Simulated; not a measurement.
ZnGeO3:
```cif
data_Ge6O18Zn6
_chemical_formula_sum 'Zn6 Ge6 O18'
_space_group_name_H-M_alt 'R-3 :H'
_space_group_IT_number 148
_space_group_name_Hall '-R 3'
_cell_length_a 4.96641
_cell_length_b 4.96641
_cell_length_c 13.85050
_cell_angle_alpha 90.000
_cell_angle_beta 90.000
_cell_angle_gamma 120.000
loop_
_atom_site_label
_atom_site_type_symbol
_atom_site_symmetry_multiplicity
_atom_site_Wyckoff_symbol
_atom_site_fract_x
_atom_site_fract_y
_atom_site_fract_z
_atom_site_occupancy
Zn1 Zn 6 c 0.00000 0.00000 0.36751 1
Ge1 Ge 6 c 0.00000 0.00000 0.15637 1
O1 O 18 f 0.34831 0.04323 0.09039 1
```
(The calculation used a cell of 10 atoms; values per cell refer to that cell.)

Relaxed at zero pressure with r²SCAN in a plane-wave PAW code.

The volume is raised by 9 % and shape and atoms relax at that volume. What pressure results, and how do the axes share the change?

-11.6 GPa; a 2.0 %, b 2.0 %, c 4.8 %; the energy rises by 38 meV/atom.

The gap sampled on the k-mesh is 3.21 eV before. And after?

2.61 eV.

Give the new structure.


Space group R-3, hexagonal axes (No. 148); a = 5.0650 Å, b = 5.0650 Å, c = 14.5153 Å, α = 90.00°, β = 90.00°, γ = 120.00°

```
atom  site  symmetry       x       y       z
----  ----  --------  ------  ------  ------
Zn      6c        3.  0.0000  0.0000  0.3763
Ge      6c        3.  0.0000  0.0000  0.1594
O      18f         1  0.3455  0.0420  0.0934
```

The phase is kept; no other phase was compared at this pressure.

The workflow started from a Materials Project entry (that database holds measured and hypothetical structures alike); the Crystallography Open Database copy checked does not list it. Whether it is the stable phase at ambient conditions was not checked. Symmetry was held in the r²SCAN relaxation; whether a distortion lowers the energy is not shown. Spin–orbit coupling is left out wherever it is not named.

Potentials: the later of the program's two PAW sets.
